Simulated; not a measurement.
The relaxed structure here is a generated cell of Ge(SbTe2)2: the first start was made by placing the elements on the sites of a structure type, and the end was not matched to a known phase here, so it may be hypothetical.

One stationary structure of Ge(SbTe$_{2}$)$_{2}$. These are PBEsol (plane waves to 420 eV, PAW, scalar-relativistic) values and carry that method's errors.

```xyz
7
Lattice="-2.8100 2.8100 7.1180 2.8100 -2.8100 7.1180 2.8100 2.8100 -7.1180" Properties=species:S:1:pos:R:3 pbc="T T T"
Ge     0.0000     0.0000     0.0000
Sb     0.0000     0.0000     5.4892
Sb     0.0000     0.0000     8.7467
Te     0.0000     2.8100     0.0000
Te     2.8100     0.0000     0.0000
Te     0.0000     0.0000     2.7787
Te     0.0000     0.0000    11.4573
```

Q: Determine the symmetry and give the standard cell with its independent sites.

A: Space group I4/mmm (No. 139); a = 5.620 Å, b = 5.620 Å, c = 14.236 Å, α = 90.00°, β = 90.00°, γ = 90.00°

```json
[
 {"atom": "Ge", "site": "2a", "symmetry": "4/mmm", "x": "0.0000", "y": "0.0000", "z": "0.0000"},
 {"atom": "Sb", "site": "4e", "symmetry": "4mm", "x": "0.0000", "y": "0.0000", "z": "0.3856"},
 {"atom": "Te", "site": "4c", "symmetry": "mmm.", "x": "0.0000", "y": "0.5000", "z": "0.0000"},
 {"atom": "Te", "site": "4e", "symmetry": "4mm", "x": "0.0000", "y": "0.0000", "z": "0.1952"}
]
```

Q: Give the shortest distances between elements (the closest pairs, up to four, under 3.6 Å).

A: Sb–Te 2.71 Å; Ge–Te 2.78 Å; Sb–Sb 3.26 Å.

```json
{
 "volume_per_atom": "32.12 Å³",
 "band_gap": "no gap (metallic)",
 "Density of states at the Fermi level": "about 0.68 states/eV/atom (0.05 eV Fermi–Dirac broadening, 12×12×12 k-mesh)"
}
```

No spin polarisation in the result.

The run could not lose the symmetry of its start: the end is stationary, and may be a saddle point rather than a minimum.
